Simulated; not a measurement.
Monolayer MoP4Si2 (MA2Z4 (prismatic core, outer Z over the empty site)-type, P-6m2 in the vacuum cell, 7 atoms) under equal strain ε along x and y, atoms relaxed, DFT-PBE with PAW potentials. Strained cells keep size and symmetry, so buckling is not allowed; words on stability below refer to the unstrained layer.

```tsv
ε (%)	tension xx (N/m)	gap on the k-mesh (eV)
-4	-12.21	0.89
-2	-5.73	0.83
0	0.00	0.68
2	?	?
4	9.49	0.27
```

Problem. Fit the shown tensions and predict the withheld one.

Solution. A parabola gives σ = 0.02 + 271.1ε + (-858)ε² N/m, whose slope estimates C11 + C12. At ε = 0.02 that is 5.10 N/m. The run itself gave 5.07 N/m.

Problem. Do the same for the gap, with a straight line.

Solution. E_g = 0.63 + (-8.01)ε eV gives 0.47 eV. The run gave 0.57 eV, so a line does not hold over the range.

The layer was typed in or built on a layer type; whether it exists free-standing was not checked. Symmetry was held in the PBE relaxation; whether a distortion lowers the energy is not shown. The run is not spin-polarised. Scalar-relativistic: spin–orbit coupling is off unless named, which matters more the heavier the elements.

Potentials: the later of the program's two PAW sets.
